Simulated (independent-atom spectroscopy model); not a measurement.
Model calculation of the refractive index n = 1 − δ + i β from Henke atomic scattering factors, independent atoms; the tables cover 30 eV to 30 keV.

The intended calculation: SI₂O₆, density 4.293 g/cm³, photon energy 9251.7 eV.

Task: This was typed. What does the program do?

```yaml
formula: SI2O6
density: 4293   # g/cm3
photon_energy: 9251.7   # eV
```

Result: It runs and returns δ = 9.310e-03, β = 6.298e-04. The density was typed in kg/m³, 1000 times too large, and δ and β scale with it. The sound input gives δ = 9.310e-06 and β = 6.298e-07.
